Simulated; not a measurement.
Tm (hcp (Mg type), space group No. 194) is relaxed with LDA in a plane-wave PAW code. What lattice parameters of the conventional cell result?

a = 3.416 Å, c = 5.619 Å.

Its a lies over 2 % below tabulated measurements. LDA tends to bind too strongly, and without a Hubbard U it puts 4f bands at the Fermi level here, whereas the 4f shell of real Tm is localised.

Space group P6_3/mmc (hcp (Mg type)). The LDA relaxation kept the symmetry of its start. Spin order of the final state: ferromagnetic, chosen from 2 collinear starts compared on coarse meshes (ties went to the first, and starts can fall back to one state), not a proven ground state. Textbook magnetic order: modulated, then ferrimagnetic on cooling. Caveat: open 4f shells can settle in a state that is not the lowest. The program gave a warning on the electronic state, which may not be the lowest. No Hubbard U is applied. Axis ratios of metals converge slowly with the k-mesh, so a and c are less sure than the volume. Scalar-relativistic: spin–orbit coupling is off unless named, which matters more the heavier the elements.

Potentials: the earlier of the program's two PAW sets. The files were generated under PBE; for other functionals the program regenerates the frozen cores, and for LDA and PBEsol the local potential too.
